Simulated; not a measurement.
# Two-dimensional Ti₃C₂Cl₂, first-principles data

Ti3C2Cl2:
```xyz
7
Lattice="3.1751 0.0000 0.0000 -1.5875 2.7497 0.0000 0.0000 0.0000 42.0000" Properties=species:S:1:pos:R:3 pbc="T T F"
Cl     0.0000     0.0000    17.0156
Ti     0.0000     1.8331    18.7132
C      1.5875     0.9166    19.7343
Ti     0.0000     0.0000    21.0000
C      0.0000     1.8331    22.2657
Ti     1.5875     0.9166    23.2868
Cl     0.0000     0.0000    24.9844
```
Free-standing layer in the xy plane with vacuum along z and no interaction between images.

Method: r²SCAN+D4 (plane waves, PAW). Lattice and atoms are relaxed at this level; other levels are named.

**Structure**

| Quantity | Value |
|---|---|
| In-plane lattice | a = 3.175 Å |
| Distance between the outermost nuclei | 7.97 Å |

**Electronic structure**

| Property | Result |
|---|---|
| Electronic character | metallic |
| Work function | 4.50 eV |

**Charges**

| Property | Result |
|---|---|
| Bader charges | Cl -0.67, Ti +1.72 to +1.76, C -1.95 e |

Space group P-3m1 (M3X2T2 MXene-type). The layer was typed in or built on a layer type; whether it exists free-standing was not checked. Symmetry was held in the r²SCAN+D4 relaxation; whether a distortion lowers the energy is not shown. The run is not spin-polarised. Without spin polarisation and U, an open-shell compound can come out a false metal.

Potentials: the later of the program's two PAW sets.
